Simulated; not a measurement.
With the unnamed program at the PBE level (PAW), CdGeO3 in the trigonal phase (R-3; Cd on 6c, Ge on 6c, O on 18f) relaxes to a = 5.186 Å, c = 15.219 Å. Ge has 6 nearest neighbours from 1.92 Å (octahedral). Its formation energy from the elements is -1.40 eV/atom, with no fitted shifts.

It is gapped at this level: 1.41 eV (indirect). The electron mass is 0.17, 0.18, 0.18 mₑ (principal values). The hole mass is 1.4, 2.8, 3.5 mₑ (principal values).

The bulk modulus is 1380 kbar.

The workflow started from a Materials Project entry (that database holds measured and hypothetical structures alike); the Crystallography Open Database copy checked does not list it. COD files the formula under space group No. 15. Whether it is the stable phase at ambient conditions was not checked. The cell was relaxed with PBE under the symmetry of its start; whether a distortion lowers the energy is not shown. The references are the lowest solids computed at this level, not always the standard phases (solids in place of the gases). Spin–orbit coupling is left out wherever it is not named.

Potentials: the later of the program's two PAW sets.
